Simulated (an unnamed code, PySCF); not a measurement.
A molecule has these computed properties:

```
Item                                                                                                                                                         Result
---------------------------------------------------------------------------------------------------------------------------------------------------  --------------
atomisation energy De (CCSD(T)/CBS(def2-TZVPPD,def2-QZVPPD), the unnamed code; geometry B3LYP-D3(BJ)/def2-TZVP (unnamed code). Frozen core, no spin-orbit coupling)  107.3 kcal/mol
mean static polarisability (PBE/def2-TZVPD, PySCF; gas phase, geometry PBE0-D3(BJ)/def2-TZVPD)                                                           52.8 bohr³
dipole moment (PBE/def2-TZVPD, PySCF; gas phase, geometry PBE0-D3(BJ)/def2-TZVPD)                                                                            3.18 D
dipole moment (PBE0/def2-TZVPD, PySCF; gas phase, geometry PBE0-D3(BJ)/def2-TZVPD)                                                                           3.26 D
mean static polarisability (PBE0/def2-TZVPD, PySCF; gas phase, geometry PBE0-D3(BJ)/def2-TZVPD)                                                          51.9 bohr³
dipole moment (M06-2X/def2-TZVPD, PySCF; gas phase, geometry PBE0-D3(BJ)/def2-TZVPD)                                                                         3.48 D
mean static polarisability (M06-2X/def2-TZVPD, PySCF; gas phase, geometry PBE0-D3(BJ)/def2-TZVPD)                                                        45.1 bohr³
```

Q: To which candidate do these values belong?
(A) FMg (SMILES [F][Mg], multiplicity 2)
(B) F2Mg (SMILES [F][Mg][F])
(C) FGa (SMILES [F][Ga])
(D) HIMg (SMILES [MgH][I])

A: A, FMg (SMILES [F][Mg], multiplicity 2). The others differ: HIMg (SMILES [MgH][I]) has dipole moment 1.33 D (PBE0/def2-TZVPD, PySCF; gas phase, geometry B3LYP-D3(BJ)/def2-TZVP) and mean static polarisability 66.5 bohr³ (PBE0/def2-TZVPD, PySCF; gas phase, geometry B3LYP-D3(BJ)/def2-TZVP); F2Mg (SMILES [F][Mg][F]) has dipole moment 0.00 D (PBE0/def2-TZVPD, PySCF; gas phase, geometry ωB97X-D3(BJ)/def2-TZVP) and mean static polarisability 18.0 bohr³ (PBE0/def2-TZVPD, PySCF; gas phase, geometry ωB97X-D3(BJ)/def2-TZVP); FGa (SMILES [F][Ga]) has mean static polarisability 34.2 bohr³ (PBE/def2-TZVPD, PySCF; gas phase, geometry B3LYP-D3(BJ)/def2-TZVPD) and dipole moment 2.31 D (PBE/def2-TZVPD, PySCF; gas phase, geometry B3LYP-D3(BJ)/def2-TZVPD).

The unnamed code is a quantum-chemistry and plane-wave program.
